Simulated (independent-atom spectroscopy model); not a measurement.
**Electron backscattering and penetration of Mg₂MnGa₃**

Material: Mg₂MnGa₃, density 5.121 g/cm³ (from a DFT-relaxed cell). Monte Carlo simulation with 6000 electron tracks, free-atom Dirac elastic cross sections and the Joy-Luo stopping power; no straggling, secondaries or channelling.

Beam tilt 60° from the normal.

```
beam (keV)  backscatter coefficient  mean exit energy / beam energy  depth holding 99 % of tracks (nm)  median deposition depth (nm)  radius holding 90 % of exits (nm)
        15                     0.49                            0.77                               1000                           270                                640
        20                     0.49                            0.77                               1600                           440                               1000
        50                     0.50                            0.78                               7600                          2100                               4900
```

Run: 2.1 s of CPU time on 1 thread of Intel(R) Xeon(R) Processor @ 2.60GHz (shared host), peak memory 0.87 GiB.
